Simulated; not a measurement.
An input:

Input:
```yaml
crystal:
  lattice:
    - [3.9956173468, 0.0, 0.0]
    - [-1.9978086734, 3.4603061261, 0.0]
    - [0.0, 0.0, 17.1628335169]
  atoms:
    - { symbol: Ge, position: [0.0, 0.0, 0.3425152611] }
    - { symbol: Ge, position: [0.0, 0.0, 0.6574847389] }
    - { symbol: Sb, position: [0.3333333333, 0.6666666667, 0.1232089966] }
    - { symbol: Sb, position: [0.6666666667, 0.3333333333, 0.8767910034] }
    - { symbol: Te, position: [0.0, 0.0, 0.0] }
    - { symbol: Se, position: [0.3333333333, 0.6666666667, 0.7851382506] }
    - { symbol: Se, position: [0.6666666667, 0.3333333333, 0.2148617494] }
    - { symbol: Se, position: [0.3333333333, 0.6666666667, 0.4151642281] }
    - { symbol: Se, position: [0.6666666667, 0.3333333333, 0.5848357719] }
kpoints:
  mp_grid: { grid: [12, 12, 3] }
hamiltonian:
  xc: r2scan
  dispersion: d4
  pseudopotentials: { kind: paw }
scf:
  occupations: { method: gaussian, width: 0.05 }
relax:
  f_tol: 0.002
  max_steps: 60
  cell: { stress_tol: 0.008 }
output: { eigenvalues: true }
```

**Question.** How many symmetry operations and irreducible k-points will the run report?

**Answer.** 12 operations, 50 of 432 k-points.

**Question.** With a cutoff of 500 eV, how many plane waves at Γ?

**Answer.** 6081.

It took very roughly 11 core-minutes on shared server cores.

Space group P-3m1. The start of the workflow was typed in or built on a structure type; neither database checked (COD, Materials Project) lists it. Its standing as an ambient phase is unchecked. The r²SCAN+D4 relaxation kept the symmetry of its start; whether a distortion lowers the energy is not shown. Spin–orbit coupling is left out wherever it is not named.

Potentials: the later of the program's two PAW sets.

The program is a plane-wave DFT code.
